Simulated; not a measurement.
MoRu₃:
```yaml
crystal:
  lattice:
    - [3.80911, 0.00000, 0.00000]
    - [0.00000, 3.80911, 0.00000]
    - [0.00000, 0.00000, 3.80911]
  atoms:
    - { symbol: Ru, position: [0.00000, 0.50000, 0.50000] }
    - { symbol: Ru, position: [0.50000, 0.50000, 0.00000] }
    - { symbol: Ru, position: [0.50000, 0.00000, 0.50000] }
    - { symbol: Mo, position: [0.00000, 0.00000, 0.00000] }
```

Relaxed with PBEsol. Special points in fractions of this cell's reciprocal vectors: Γ (0.000, 0.000, 0.000); X (0.000, 0.500, 0.000); M (0.500, 0.500, 0.000); R (0.500, 0.500, 0.500).

Task: List the band energies nearest the Fermi level at these points for PBEsol (plane waves, PAW).

Result: In eV from the Fermi level; about four levels below and three above (degenerate sets whole), none deeper than 8.9 eV; points with the same levels are listed once.

| k | below | above |
|---|---|---|
| Γ | -5.68 -5.68 -5.68 -2.21 -2.21 -2.21 | 0.29 0.29 1.79 |
| X | -0.99 -0.58 -0.58 -0.46 | 0.27 0.27 0.72 |
| M | -1.12 -1.12 -0.23 -0.14 | 0.26 0.81 0.81 |
| R | -2.30 -2.30 -2.30 -2.08 -2.08 | 1.01 1.29 1.29 1.29 |

Space group Pm-3m (Cu3Au type). The cell is a constructed one: a structure type filled with these elements; neither database checked (COD, Materials Project) lists it. Its standing as an ambient phase is unchecked. Symmetry was held in the PBEsol relaxation; its stability against distortions is not shown here. No spin polarisation was allowed. Spin–orbit coupling is left out wherever it is not named.

Potentials: the earlier of the program's two PAW sets. The files were generated under PBE; for other functionals the program regenerates the frozen cores, and for LDA and PBEsol the local potential too.
